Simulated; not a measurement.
SrSnO₃ (cubic perovskite, Pm-3m) under volume change, DFT-HSE06 with PAW potentials, scaled uniformly.

```json
[
 {"V (Å³/atom)": "12.131", "E − E(relaxed) (meV/atom)": "67.2", "P (GPa)": "19.61"},
 {"V (Å³/atom)": "12.531", "E − E(relaxed) (meV/atom)": "___", "P (GPa)": "___"},
 {"V (Å³/atom)": "12.931", "E − E(relaxed) (meV/atom)": "6.7", "P (GPa)": "5.48"},
 {"V (Å³/atom)": "13.331", "E − E(relaxed) (meV/atom)": "0.0", "P (GPa)": "-0.01"},
 {"V (Å³/atom)": "13.731", "E − E(relaxed) (meV/atom)": "___", "P (GPa)": "___"},
 {"V (Å³/atom)": "14.131", "E − E(relaxed) (meV/atom)": "22.5", "P (GPa)": "-8.54"},
 {"V (Å³/atom)": "14.531", "E − E(relaxed) (meV/atom)": "48.1", "P (GPa)": "-11.84"}
]
```

Question: Fill in the missing entries.

Answer: 
- 12.531, E − E(relaxed) (meV/atom): 28.1
- 12.531, P (GPa): 11.95
- 13.731, E − E(relaxed) (meV/atom): 6.0
- 13.731, P (GPa): -4.64

Question: What does a third-order Birch–Murnaghan fit give for V₀, B₀ and B′?

Answer: V₀ = 13.33 Å³/atom, B₀ = 167 GPa, B′ = 4.6.

The cell is a constructed one: a structure type filled with these elements; the Crystallography Open Database files this formula in space group No. 221, but the cells were not matched. Its standing as an ambient phase is unchecked. Symmetry was held in the HSE06 relaxation; its stability against distortions is not shown here. Spin–orbit coupling is left out wherever it is not named.

Potentials: the later of the program's two PAW sets.
